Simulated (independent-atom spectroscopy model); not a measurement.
# X-ray reflectivity of Ir / SiC

Model calculation of the specular X-ray reflectivity by Parratt recursion with Névot-Croce roughness and Henke factors; no beam divergence or background; θ is the grazing angle of incidence, not 2θ. Photon energy 8047.8 eV; layers from the top.

```tsv
layer	density (g/cm³)	thickness (nm)	roughness of its top (nm)
Ir	20.55	7.51	0.59
SiC	3.21	substrate	0.92
```

(θ (°), log₁₀ R): (0.100, -0.02), (0.150, -0.02), (0.200, -0.03), (0.250, -0.04), (0.300, -0.06), (0.350, -0.08), (0.400, -0.10), (0.450, -0.14), (0.500, -0.20), (0.550, -0.29), (0.600, -0.44), (0.650, -0.67), (0.700, -1.03), (0.750, -1.54), (0.800, -2.17), (0.850, -2.29), (0.900, -2.06), (0.950, -1.96), (1.000, -1.98), (1.050, -2.08), (1.100, -2.25), (1.150, -2.49), (1.200, -2.79), (1.250, -3.12), (1.300, -3.35), (1.350, -3.38), (1.400, -3.32), (1.450, -3.29), (1.500, -3.31), (1.550, -3.38), (1.600, -3.49), (1.650, -3.65), (1.700, -3.83), (1.750, -4.03), (1.800, -4.20), (1.850, -4.33), (1.900, -4.41), (1.950, -4.45), (2.000, -4.50), (2.050, -4.57)

The reflectivity stays below one half from 0.6° on. Away from its ends the grid shows 2 minima deeper than 0.02 in log₁₀ R, and log₁₀ R is -4.6 at 2.05°.
